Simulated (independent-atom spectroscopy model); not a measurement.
BaAgSbS₃: ion backscattering

Material: BaAgSbS₃, density 4.634 g/cm³ (from a DFT-relaxed cell). Simulated ion backscattering from a thin film (Rutherford cross sections with L'Ecuyer screening, mean atomic weights, no energy loss or resonances); ideal resolution, and atoms about as light as the ion give no peak.

Conditions: 0.2 MeV ¹H ions, scattering angle 165°.

| energy (keV) | assignment | relative intensity | kinematic factor | cross section (b/sr) |
| --- | --- | --- | --- | --- |
| 176.8 | S | 25.5 | 0.8838 | 8.48 |
| 192.8 | Ag | 71.2 | 0.9639 | 71.0 |
| 193.6 | Sb | 83.5 | 0.9680 | 83.1 |
| 194.3 | Ba | 100.0 | 0.9716 | 99.6 |

Q: How do the shares of the listed intensity compare with the atomic fractions?

A: Ba: 35.7 % of the intensity, 16.7 % of the atoms; Sb: 29.8 % of the intensity, 16.7 % of the atoms; Ag: 25.4 % of the intensity, 16.7 % of the atoms; S: 9.1 % of the intensity, 50.0 % of the atoms. The Rutherford cross section grows roughly as Z².
